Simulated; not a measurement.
Consider the following.

Na₃SbSe₄:
```yaml
crystal:
  lattice:
    - [-3.63540, 3.63540, 3.63540]
    - [3.63540, -3.63540, 3.63540]
    - [3.63540, 3.63540, -3.63540]
  atoms:
    - { symbol: Na, position: [0.50000, 0.00000, 0.50000] }
    - { symbol: Na, position: [0.00000, 0.50000, 0.50000] }
    - { symbol: Na, position: [0.50000, 0.50000, 0.00000] }
    - { symbol: Sb, position: [0.00000, 0.00000, 0.00000] }
    - { symbol: Se, position: [0.00000, 0.00000, 0.39501] }
    - { symbol: Se, position: [0.00000, 0.39501, 0.00000] }
    - { symbol: Se, position: [0.60499, 0.60499, 0.60499] }
    - { symbol: Se, position: [0.39501, 0.00000, 0.00000] }
```

This is the LDA-relaxed structure.

Q: All from the unnamed program at the LDA level (PAW), unless another level is named. Give the electron effective mass.

A: 0.45 mₑ (isotropic).

Q: What about the weight of the valence-edge state by species (Voronoi cells)?

A: Se 92 %, Na 7 %.

Q: Give the valence-band maximum.

A: at H.

Space group I-43m. The workflow started from a Materials Project entry (that database holds measured and hypothetical structures alike); the Crystallography Open Database files this formula in space group No. 217, but the cells were not matched. Whether it is the stable phase at ambient conditions was not checked. The LDA relaxation kept the symmetry of its start; of distortions, only those at the zone centre were tested. Scalar-relativistic: spin–orbit coupling is off unless named, which matters more the heavier the elements.

Potentials: the later of the program's two PAW sets.

Edges and masses are those of Kohn–Sham bands, whose gap is no quasiparticle gap.
